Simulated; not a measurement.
ZrCl4 in space group P2/c (No. 13; Zr on 2e, Cl on 4g, Cl on 4g) at seven volumes, DFT-LDA with PAW potentials, shape and atoms relaxed at each. One row is withheld.

| V (Å³/atom) | P (GPa) | gap on the k-mesh (eV) |
|---|---|---|
| 22.928 | 2.10 | 3.08 |
| 23.684 | 1.20 | 3.19 |
| 24.440 | 0.53 | 3.29 |
| 25.196 | 0.00 | 3.37 |
| 25.951 | ? | ? |
| 26.707 | -0.62 | 3.51 |
| 27.463 | -0.79 | 3.56 |

Fit the shown pressures and predict the withheld one.

Third-order Birch–Murnaghan: P = (3/2)B₀(x^(7/2) − x^(5/2))[1 + (3/4)(B′ − 4)(x − 1)] with x = (V₀/V)^(2/3). Least squares on the six rows gives V₀ = 25.215 Å³/atom, B₀ = 14.34 GPa, B′ = 9.60. At V = 25.951, x = 0.9810 and P = -0.36 GPa. The run itself gave -0.38 GPa.

Do the same for the gap.

A parabola in y = ln(V/V₀) gives E_g = 3.37 + (2.6)y + (-5)y² eV; at y = 0.0288 that is 3.44 eV. The run gave 3.44 eV.

The first step of the workflow began from a Materials Project structure, measured or hypothetical; the Crystallography Open Database files this formula in space group No. 13, but the cells were not matched. Its standing as an ambient phase is unchecked. Symmetry was held in the LDA relaxation; whether a distortion lowers the energy is not shown. No spin polarisation was allowed. A crystal of weakly bound chains computed without a dispersion correction: the cell and the soft elastic constants depend strongly on that. Spin–orbit coupling is left out wherever it is not named.

Potentials: the earlier of the program's two PAW sets. The files were generated under PBE; for other functionals the program regenerates the frozen cores, and for LDA and PBEsol the local potential too.
